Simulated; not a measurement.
Property card for SiO2

SiO2 in space group Fd-3m (No. 227; Si on 8a, O on 16c), a = b = c = 7.401 Å, α = β = γ = 90.00°; the cell used has 6 atoms.

Space group Fd-3m (No. 227); conventional cell a = 7.401 Å, b = 7.401 Å, c = 7.401 Å, α = 90.00°, β = 90.00°, γ = 90.00°.

Method: the unnamed program at the r²SCAN level (PAW). Geometry: relaxed at this level of theory. Other levels are named where they apply.

Cell and energy:

```
Quantity                                                      Result
-----------------------------------------------------  -------------
Volume per atom                                             16.89 Å³
Density                                                   1.97 g/cm³
Formation energy from the elements (no fitted shifts)  -2.97 eV/atom
```

Electronic structure:

```
Quantity                                                      Value
----------------------------  -------------------------------------
Band gap                      6.05 eV (smallest direct gap 6.06 eV)
Valence-band maximum                                           at L
Conduction-band minimum                                        at Γ
Electron effective mass                         0.60 mₑ (isotropic)
HSE06 gap on the r²SCAN cell                                7.16 eV
```

Mechanics:

```
Item                                                                          Result
--------------------------------------------  --------------------------------------
Bulk modulus (Birch–Murnaghan fit)                                         1570 kbar
Pressure derivative B′                                                           3.9
Elastic constants (relaxed ions, GPa)               C11 = 199, C12 = 137, C44 = 86.6
Mechanical stability                          stable (all eigenvalues of C positive)
Hill bulk and shear moduli                                          158 and 57.7 GPa
Young's modulus                                                              154 GPa
Poisson's ratio                                                                 0.34
Debye temperature from the elastic constants                                   705 K
```

Dielectric response:

```
Property                                               Result
----------------------------------------  -------------------
Electronic dielectric constant ε∞ (DFPT)                 2.01
Born charges (a third of the trace)       Si +3.47, O -1.74 e
```

Phonons:

```
Item                                                                          Value
--------------------------------------------------  -------------------------------
Highest zone-centre frequency (without LO–TO term)                       1215 cm^-1
Zone-centre stability                               unstable, softest mode 88i cm⁻¹
Dynamical stability on the path                          unstable, down to 88i cm⁻¹
```

Charges:

```
Quantity                    Result
-------------  -------------------
Bader charges  Si +3.38, O -1.69 e
```

This is a known high-temperature phase of the composition, computed here at zero pressure and temperature. Symmetry was held in the r²SCAN relaxation. The references are the lowest solids computed at this level, not always the standard phases (solids in place of the gases).

Potentials: the later of the program's two PAW sets.
